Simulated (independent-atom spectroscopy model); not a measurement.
**CsCoCl₃: calculated X-ray and electron spectroscopy data**

Density 3.656 g/cm³ (from a cell in the Crystallography Open Database); formula mass 298 g/mol; mass fractions Cs 44.6 %, Co 19.8 %, Cl 35.7 %.

**Electron-excited X-ray lines.** Line intensities are computed for a thin foil, without absorption or detector efficiency. Only a fixed set of main lines is modelled (Kα, Kβ; from Sc Lℓ, Lη, Lα, Lβ1-4,6,15, Lγ1-3; from Gd Mα and Mβ, which are rough), and Siegbahn partners within 80 eV are merged at their weighted mean. Lines under 0.5 % are left out.

Conditions: 100 keV beam, spectrum up to 20 keV.

```
energy (keV)  assignment  relative intensity
       0.678       Co Lℓ                 2.6
       0.693       Co Lη                0.70
       0.776    Co Lα1,2                30.2
       0.791      Co Lβ1                 8.6
       0.866    Co Lβ3,4                 1.7
       2.622    Cl Kα1,2               100.0
       2.816    Cl Kβ1,3                 8.1
       3.795       Cs Lℓ                 1.2
       4.285    Cs Lα1,2                30.8
       4.620      Cs Lβ1                13.7
       4.690    Cs Lβ3,4                 5.4
       4.935   Cs Lβ2,15                 4.7
       5.281      Cs Lγ1                 2.1
       5.549    Cs Lγ2,3                 1.2
       6.925    Co Kα1,2                32.0
       7.649    Co Kβ1,3                 4.3
```

**Electron mean free paths.** Computed with TPP-2M (inelastic) and free-atom Dirac partial waves (elastic, transport); the effective attenuation length for overlayers is L = λ(1 − 0.738 ω) with albedo ω = λ/(λ + λ_tr). The TPP-2M gap parameter is set to 0, which shortens the paths if the solid is an insulator. Both formulas are extrapolated above 2 keV.

TPP-2M valence count per formula unit: 31; free-electron plasmon energy 17.8 eV.

```tsv
energy (eV)	inelastic λ (nm)	elastic (nm)	transport (nm)	albedo	attenuation length (nm)
100	0.517	0.479	1.09	0.322	0.394
200	0.721	0.638	1.72	0.295	0.564
1080	2.33	1.50	10.3	0.184	2.01
1200	2.53	1.60	11.9	0.176	2.20
1400	2.85	1.75	14.5	0.164	2.51
3000	5.28	2.80	42.2	0.111	4.84
3010	5.29	2.81	42.4	0.111	4.86
10000	14.5	6.47	266	0.052	13.9
```

**Photoelectron survey.** Simulated survey. Each area is atoms × Dirac-Hartree-Slater cross section × dipole angular factor (unpolarised light) × TPP-2M mean free path, with flat transmission and tabulated elemental binding energies, so there are no chemical shifts. The TPP-2M gap parameter is set to 0, which shortens the paths if the solid is an insulator. At this photon energy non-dipole terms are ignored and TPP-2M is extrapolated. Listed are full shells bound by more than 14 eV, with kinetic energy above 150 eV and area above 1 % of the strongest (a doublet is listed only if both partners pass the cuts on binding and kinetic energy, and then whole if its stronger partner passes 1 %); Auger lines and the 2s levels of N, O and F are left out, and shallow levels are bands in real solids.

Conditions: photon energy 2984.3 eV, 90° between source and analyser.

Peaks as binding energy (eV) (assignment, relative intensity): 18.0 (Cl 3s, 5.1), 22.7 (Cs 5s, 2.4), 58.9 (Co 3p3/2, 7.6), 59.9 (Co 3p1/2, 4.0), 77.5 (Cs 4d5/2, 17.8), 79.8 (Cs 4d3/2, 12.7), 101.0 (Co 3s, 8.9), 161.3 (Cs 4p3/2, 26.7), 172.4 (Cs 4p1/2, 14.0), 200.0 (Cl 2p3/2, 16.8), 202.0 (Cl 2p1/2, 8.7), 232.3 (Cs 4s, 13.4), 270.0 (Cl 2s, 45.0), 726.6 (Cs 3d5/2, 95.1), 740.5 (Cs 3d3/2, 67.3), 778.1 (Co 2p3/2, 52.9), 793.2 (Co 2p1/2, 27.6), 925.1 (Co 2s, 45.2), 1003.0 (Cs 3p3/2, 100.0), 1071.0 (Cs 3p1/2, 50.1), 1211.0 (Cs 3s, 38.7), 2822.0 (Cl 1s, 99.7).

**X-ray fluorescence.** Simulated primary fluorescence of a thick homogeneous sample (Sherman equation, xraylib cascade cross sections); no secondary enhancement or detector response. Only a fixed set of main lines is modelled (Kα, Kβ; from Sc Lℓ, Lη, Lα, Lβ1-4,6,15, Lγ1-3; from Gd Mα and Mβ, which are rough), and Siegbahn partners within 80 eV are merged at their weighted mean. Lines under 1 keV or 0.3 % are left out.

Conditions: 8.048 keV photons, incidence 45°, take-off 45° from the surface.

| energy (keV) | assignment | relative intensity | depth (μm) |
| --- | --- | --- | --- |
| 2.622 | Cl Kα1,2 | 8.5 | 1.9 |
| 2.816 | Cl Kβ1,3 | 0.79 | 2.2 |
| 3.795 | Cs Lℓ | 0.66 | 2.4 |
| 4.142 | Cs Lη | 0.31 | 2.8 |
| 4.285 | Cs Lα1,2 | 21.4 | 3.0 |
| 4.620 | Cs Lβ1 | 13.1 | 3.4 |
| 4.690 | Cs Lβ3,4 | 4.6 | 3.4 |
| 4.935 | Cs Lβ2,15 | 4.0 | 3.7 |
| 5.281 | Cs Lγ1 | 1.8 | 3.0 |
| 5.549 | Cs Lγ2,3 | 0.85 | 2.8 |
| 6.925 | Co Kα1,2 | 100.0 | 3.7 |
| 7.649 | Co Kβ1,3 | 15.4 | 4.2 |

The depth is the 1/e sampling depth of each line in this geometry.
